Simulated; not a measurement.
hypothetical Be (diamond)

```xyz
4
Lattice="0.0000 4.8741 4.8741 2.4370 0.0000 2.4370 2.4370 2.4370 0.0000" Properties=species:S:1:pos:R:3 pbc="T T T"
Be     3.6556     3.6556     3.6556
Be     3.6556     6.0926     6.0926
Be     2.4370     2.4370     2.4370
Be     2.4370     4.8741     4.8741
```

The atoms are displaced by Q × the pattern below (from a DFPT mode at L = (0.5, 0.0, 0.0), largest move 1; Q in Å), at fixed cell. (q is in reciprocal vectors of the primitive cell; the cell shown is doubled to hold the pattern.)

| atom | x | y | z |
|---|---|---|---|
| Be1 | 0.577 | -0.577 | -0.577 |
| Be2 | -0.577 | 0.577 | 0.577 |
| Be3 | -0.577 | 0.577 | 0.577 |
| Be4 | 0.577 | -0.577 | -0.577 |

These are PBEsol (plane waves to 420 eV, PAW, scalar-relativistic) values and carry that method's errors. k mesh 8×16×16 (Γ-centred), Fermi-Dirac smearing 0.05 eV. E stands for the smeared free energy. With partly filled bands, energies and forces of such displacements shift with the k mesh and the smearing. Be was placed on the diamond prototype; in this space group it isn't among the measured cells at hand, so it is a hypothetical phase, unless it forms under other conditions; the measured ambient cells at hand have space group No. 194. Be was relaxed with its symmetry unable to fall. ΔE is measured from the undisplaced structure. The last digit holds for this mesh only.

```tsv
Q (Å)	ΔE (meV/cell)
-0.660	-2160.3
-0.550	-1828.7
-0.440	withheld
-0.330	-862.9
-0.220	-410.6
-0.110	-104.0
0.000	0.0
0.110	-104.0
0.220	-410.6
0.330	-862.9
0.440	withheld
0.550	-1828.7
0.660	-2160.3
```

### Question
Fit an even polynomial form (powers 2, 4, 6) to the given rows and predict ΔE at Q = -0.440.

### Answer
Least squares on the 11 given rows: ΔE = (-9078)·Q² + (11290)·Q⁴ + (-4220)·Q⁶, in meV/cell with Q in Å; root-mean-square residual 2.51 meV/cell. At -0.440 the fit gives -1365.0 meV/cell; the calculation gives -1368.0 meV/cell, so the interpolation is off by 3.0 (+0.2 %). The quadratic term alone would give -1757.5 meV/cell: it is negative, as the undisplaced cell is unstable along this move.

(For displaced atoms, the force is minus the slope of the energy, and its curvature is a force constant, which sets phonon frequencies.)
